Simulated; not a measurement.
MoAs$_{4}$Si$_{2}$:
```yaml
crystal:
  lattice:
    - [3.61752, 0.00000, 0.00000]
    - [-1.80876, 3.13286, 0.00000]
    - [0.00000, 0.00000, 46.00000]
  atoms:
    - { symbol: As, position: [0.33333, 0.66667, 0.39211] }
    - { symbol: Si, position: [0.66667, 0.33333, 0.41632] }
    - { symbol: As, position: [0.66667, 0.33333, 0.46751] }
    - { symbol: Mo, position: [0.00000, 0.00000, 0.50000] }
    - { symbol: As, position: [0.66667, 0.33333, 0.53249] }
    - { symbol: Si, position: [0.66667, 0.33333, 0.58368] }
    - { symbol: As, position: [0.33333, 0.66667, 0.60789] }
```
Free-standing layer in the xy plane with vacuum along z and no interaction between images.

In-plane strain on the PBE-relaxed layer, atoms relaxed; DFT-PBE with PAW potentials. Band edges on the k-mesh, from the upper vacuum level. Strained cells keep their symmetry and size, so buckling under compression is not allowed; words on stability below refer to the unstrained layer.

```
strain x / y (%)  ΔE (meV/atom)  tension xx (N/m)  tension yy (N/m)  thickness (Å)    VBM (eV)    CBM (eV)
----------------  -------------  ----------------  ----------------  -------------  ----------  ----------
-4 / -4                    40.0            -10.64            -10.64          10.13       -4.53       -3.89
-2 / -2              (withheld)        (withheld)        (withheld)     (withheld)  (withheld)  (withheld)
-1 / 0               (withheld)        (withheld)        (withheld)     (withheld)  (withheld)  (withheld)
0 / 0                       0.0              0.00              0.00           9.93       -4.83       -4.23
1 / 0                       0.9              1.75              0.52           9.90       -4.87       -4.29
2 / 2                       9.1              4.32              4.32           9.83       -4.97       -4.46
4 / 4                      35.0              8.04              8.04           9.75       -4.93       -4.66
```

Problem. Complete the blanks.

Solution. 
- -1 / 0, ΔE (meV/atom): 0.9
- -1 / 0, tension xx (N/m): -1.86
- -1 / 0, tension yy (N/m): -0.52
- -1 / 0, thickness (Å): 9.95
- -1 / 0, VBM (eV): -4.79
- -1 / 0, CBM (eV): -4.17
- -2 / -2, ΔE (meV/atom): 9.7
- -2 / -2, tension xx (N/m): -4.97
- -2 / -2, tension yy (N/m): -4.97
- -2 / -2, thickness (Å): 10.03
- -2 / -2, VBM (eV): -4.68
- -2 / -2, CBM (eV): -3.97

Space group P-6m2 (MA2Z4 (prismatic core, outer Z over the empty site)-type). The layer was typed in or built on a layer type; whether it exists free-standing was not checked. Symmetry was held in the PBE relaxation; its stability against distortions is not shown here. The run is not spin-polarised. Scalar-relativistic: spin–orbit coupling is off unless named, which matters more the heavier the elements.

Potentials: the later of the program's two PAW sets.

Edges and masses are those of Kohn–Sham bands, whose gap is no quasiparticle gap.
